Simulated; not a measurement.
LiBr (rock salt), relaxed with PBEsol (plane waves, PAW): a = 5.4110 Å, b = 5.4110 Å, c = 5.4110 Å, α = 90.00°, β = 90.00°, γ = 90.00°.

```
Quantity                         Result
-------------------------------  ------
gap (eV)                           4.98
ΔH_f (eV/atom)                    -1.56
B₀ by P(V) fit (GPa)               28.8
K_Hill (GPa)                       28.8
G_Hill (GPa)                       19.0
ε∞                                 3.56
electron conductivity mass (mₑ)    0.34
Θ_D (K)                             278
```

Problem. The same phase is relaxed and computed with r²SCAN in the same code. What are the cell and these values now?

Solution. a = b = c = 5.481 Å, α = β = γ = 90.00°.

- gap (eV): 5.87
- ΔH_f (eV/atom): -1.73
- B₀ by P(V) fit (GPa): 27.9
- K_Hill (GPa): 27.8
- G_Hill (GPa): 18.5
- ε∞: 3.21
- electron conductivity mass (mₑ): 0.36
- Θ_D (K): 276

All cells were relaxed under the symmetry of their starts (and spin orders); stability against distortions was not tested throughout. Spin–orbit coupling is left out wherever it is not named.

Potentials: the later of the program's two PAW sets.

The program is a plane-wave DFT code.

Formation energies count from the lowest solids of the elements computed at the same level, not from gases.
